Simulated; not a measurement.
AlN (rock salt, space group No. 225) at seven volumes, r²SCAN in a plane-wave PAW code, scaled uniformly. One row is withheld.

```csv
V (Å³/atom),P (GPa),gap on the k-mesh (eV)
7.488,31.28,5.84
7.735,19.27,5.90
7.982,8.92,5.84
8.229,0.00,5.52
8.476,-7.70,5.23
8.722,-14.35,4.94
8.969,?,?
```

Fit the shown pressures and predict the withheld one.

P = (3/2)B₀(x^(7/2) − x^(5/2))[1 + (3/4)(B′ − 4)(x − 1)] with x = (V₀/V)^(2/3). Least squares on the six rows gives V₀ = 8.229 Å³/atom, B₀ = 276 GPa, B′ = 3.88. At V = 8.969, x = 0.9442 and P = -20.11 GPa. The run itself gave -20.08 GPa.

Do the same for the gap.

A parabola in y = ln(V/V₀) gives E_g = 5.57 + (-8.3)y + (-55)y² eV; at y = 0.0861 that is 4.45 eV. The run gave 4.68 eV, so one smooth curve does not hold; the edges may move to other bands or points.

Space group Fm-3m (rock salt). This is a known high-pressure phase of the composition, relaxed here to zero pressure, without thermal motion, before the volume was scaled. The r²SCAN relaxation started from an orthorhombic cell of eight atoms and ended in cubic rock salt; its stability against distortions is not shown here. The volume moved by -16 % from the start of the relaxation.

Potentials: the later of the program's two PAW sets.
